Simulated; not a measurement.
**Stress against strain in Ge**

```yaml
crystal:
  lattice:
    - [0.00000, 2.82877, 2.82877]
    - [2.82877, 0.00000, 2.82877]
    - [2.82877, 2.82877, 0.00000]
  atoms:
    - { symbol: Ge, position: [0.50000, 0.50000, 0.50000] }
    - { symbol: Ge, position: [0.75000, 0.75000, 0.75000] }
```

Atom numbers follow the list: Ge1, Ge2.

The structure is an experimental refinement, used without relaxation.

Level of theory: DFT, LDA, all-electron LAPW, scalar-relativistic.

Settings: a Γ-centred 10×10×10 k mesh, Fermi–Dirac smearing of 0.05 eV, basis error target 0.25 meV/atom, no spin polarisation.

The strain is applied along the Cartesian axes of the cell as listed (the other components stay zero). Fractional coordinates are held (clamped ions).

σ is the change of stress from the unstrained cell, whose pressure is -1.26 GPa (positive in compression); in σ tension is positive, so slopes are stress–strain coefficients at that pressure. In a metal the k mesh adds noise.

Only quantities that a quadratic follows smoothly over the whole series are listed; rougher ones are left out.

```csv
εzz,σzz (GPa),σxx (GPa)
-0.0300,-3.54,-1.40
-0.0100,-1.15,-0.43
0.0000,0.00,0.00
0.0100,1.12,0.39
0.0200,2.19,0.75
0.0300,3.21,1.07
```

Task: Fit the series and read off the stiffness at zero strain.

Result: Least-squares fits y = p0 + p1 x + p2 x² to the rows give σzz (GPa): p1 = 113, p2 = -190; σxx (GPa): p1 = 41.2, p2 = -180. So C11 = 113 GPa and C12 = 41 GPa, which gives B = (C11 + 2 C12)/3 = 65 GPa.

Task: One run, at εzz = -0.0200, is withheld. Predict its row.

Result: The fits give -2.32, -0.90; the run gave -2.33, -0.89.

Cost: 7 timed runs behind this (inputs of 2 atoms) took 38 to 54 s of wall time each (median 48 s), on one thread of Arm Neoverse V1 or Arm Neoverse V2. Launch command: `dft run input.yaml --threads 1 --pin off --max-ram 3072MiB --backend cpu --events-out ev --progress --plain --runs-dir out`. The hosts were shared, so the times are rough. The program was a development build.
